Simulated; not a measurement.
Relaxed MgSe (rock salt):

```yaml
crystal:
  lattice:
    - [0.00000, 5.47223, 5.47223]
    - [2.73611, 0.00000, 2.73611]
    - [2.73611, 2.73611, 0.00000]
  atoms:
    - { symbol: Se, position: [0.00000, 0.00000, 0.00000] }
    - { symbol: Se, position: [0.50000, 0.00000, 0.00000] }
    - { symbol: Mg, position: [0.25000, 0.50000, 0.50000] }
    - { symbol: Mg, position: [0.75000, 0.50000, 0.50000] }
```

A phonon eigenvector at L = (0.5, 0.0, 0.0) is frozen into this cell: atom i moves by Q times the vector below, so Q is the largest atomic displacement, in Å. The cell is held. It is one choice among 2 degenerate patterns. (q is in reciprocal vectors of the primitive cell; the cell shown is doubled to hold the pattern.)

```json
[
 {"atom": "Se1", "x": "0.285", "y": "-0.520", "z": "0.805"},
 {"atom": "Se2", "x": "-0.285", "y": "0.520", "z": "-0.805"}
]
```

Atoms not listed stay in place.

The numbers are results of r2SCAN (plane waves to 500 eV, PAW, scalar-relativistic), not measurements. k mesh 5×10×10 (Γ-centred), Fermi-Dirac smearing 0.05 eV. E stands for the smeared free energy. MgSe was relaxed with its symmetry unable to fall. The zero of ΔE is the undisplaced structure.

| Q (Å) | ΔE (meV/cell) |
|---|---|
| -0.180 | 102.1 |
| -0.150 | 70.1 |
| -0.120 | 44.5 |
| -0.090 | withheld |
| -0.060 | 11.0 |
| -0.030 | 2.7 |
| 0.000 | 0.0 |
| 0.030 | 2.7 |
| 0.060 | 11.0 |
| 0.090 | withheld |
| 0.120 | 44.5 |
| 0.150 | 70.1 |
| 0.180 | 102.1 |

### Question
Fit an even polynomial form (powers 2, 4) to the given rows and predict ΔE at Q = 0.090.

### Answer
Least squares on the 11 given rows: ΔE = (3039)·Q² + (3455)·Q⁴, in meV/cell with Q in Å; root-mean-square residual 0.02 meV/cell. At 0.090 the fit gives 24.8 meV/cell; the calculation gives 24.8 meV/cell, the same to the digits shown. The quadratic term alone would give 24.6 meV/cell.

(A displaced cell: forces are minus the slopes of the energy, force constants its curvatures, and phonons follow from these.)
